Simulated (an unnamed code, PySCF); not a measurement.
**Question.** Find candidates with highest occupied level -6.4 to -4.5 eV (PBE/def2-TZVP, PySCF); atomisation energy 800 to 1200 kcal/mol (CCSD(T)/CBS(cc-pVTZ,cc-pVQZ) + [CCSDT(Q) - CCSD(T)]/cc-pVDZ + core + X2C, the unnamed code); dipole moment 3 to 4.1 D (PBE/def2-TZVP, PySCF).

**Answer.** One answer among several that fit: 

```json
[
 {"substance": "C3H4N2 (SMILES c1c[nH]cn1)", "highest occupied level": "-5.63 eV", "atomisation energy": "951.6 kcal/mol", "dipole moment": "3.69 D", "conditions": "gas phase, geometry r2SCAN-D4/def2-SVP; electronic, to ground-state atoms. No spin-orbit coupling"}
]
```

Stability and synthesis are not judged here.
